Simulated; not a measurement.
Starting cell, C (space group R-3m):

```yaml
crystal:
  lattice:
    - [1.22764, 0.70878, 3.34924]
    - [-1.22764, 0.70878, 3.34924]
    - [0.00000, -1.41755, 3.34924]
  atoms:
    - { symbol: C, position: [0.33335, 0.33335, 0.33335] }
    - { symbol: C, position: [0.66665, 0.66665, 0.66665] }
```

In this cell atom 1 (C, nearest neighbour C at 1.418 Å; its periodic images, 2.5 Å or more away, move with it) is moved by u·(0.707, 0.707, 0.000) + v·(0.000, 0.000, 1.000); the rest is frozen.

These are r2SCAN+rVV10 (plane waves to 500 eV, PAW, scalar-relativistic) values and carry that method's errors. k mesh 13×13×13 (Γ-centred), Fermi-Dirac smearing 0.05 eV. Points where atoms come too close for the PAW data are left out (x in tables, blank in figures). The cell is rhombohedral graphite, a semimetal. At some points levels near the Fermi energy are partly filled, so energies and forces of such displacements shift with the k mesh and the smearing. Fu and Fv are the components of the force on the atom. C was relaxed with its symmetry unable to fall. The relaxation of C began in C2/m and ended in this group. This is one of several known forms of C; the measured ambient cells at hand have space group No. 194 or 225 or 227.

```csv
Fu (eV/Å),u = -0.470,u = -0.313,u = -0.157,u = 0.000,u = 0.157,u = 0.313,u = 0.470
v = -0.470,x,13.73,5.27,0.00,-3.76,___,-6.76
v = -0.313,x,19.36,7.89,0.00,___,-8.18,-9.32
v = -0.157,x,x,9.40,0.00,-7.19,-9.98,-11.03
v = 0.000,x,x,9.99,0.00,-7.59,-10.57,x
v = 0.157,x,x,9.49,0.00,-7.22,-9.96,-10.99
v = 0.313,x,19.25,7.92,0.00,-5.99,-8.25,-9.28
v = 0.470,x,13.65,5.36,0.00,-3.96,___,-6.77
```

Task: What belongs in the gaps?

Result: 
- v = -0.470, u = 0.313: -5.89
- v = -0.313, u = 0.157: -5.93
- v = 0.470, u = 0.313: -5.92

(For displaced atoms, the force is minus the slope of the energy, and its curvature is a force constant, which sets phonon frequencies.)
